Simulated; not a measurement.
The cell whose phonons are given is a generated cell of Ir: the first start was made by placing the elements on the sites of a structure type, and the end was not matched to a known phase here, so it may be hypothetical. Known forms of Ir include space group No. 225.

Phonons of a relaxed structure of Ir by density-functional perturbation theory (low response-accuracy setting, no LO–TO term) at the zone centre. The numbers are results of r2SCAN (plane waves to 500 eV, PAW, scalar-relativistic), not measurements. Γ-centred k-mesh 16×16×4, Fermi–Dirac smearing 0.05 eV. The values are rounded to 5 cm⁻¹; in metals and narrow-gap cells they move by 10 % and more with mesh and smearing.

```xyz
4
Lattice="2.7194 0.0000 0.0000 -1.3597 2.3550 0.0000 0.0000 0.0000 8.8880" Properties=species:S:1:pos:R:3 pbc="T T T"
Ir     0.0000     0.0000     0.0000
Ir     0.0000     0.0000     4.4440
Ir     0.0000     1.5700     2.2220
Ir     1.3597     0.7850     6.6660
```

Space group P6₃/mmc (No. 194), AFLOW prototype A_hP4_194_ac (A3', as in La).

```csv
q,wavenumbers (cm⁻¹; i marks imaginary)
Γ,"0 (×3), 75 (×2), 100 (×2), 115 (×2), 160 (×2), 200"
```

Task: What do these wavenumbers say about the structure?

Result: No instability shows at these points (nothing beyond 15i cm⁻¹, the threshold used here). Other wavevectors were not sampled, so this does not prove stability.

No spin polarisation in the result.
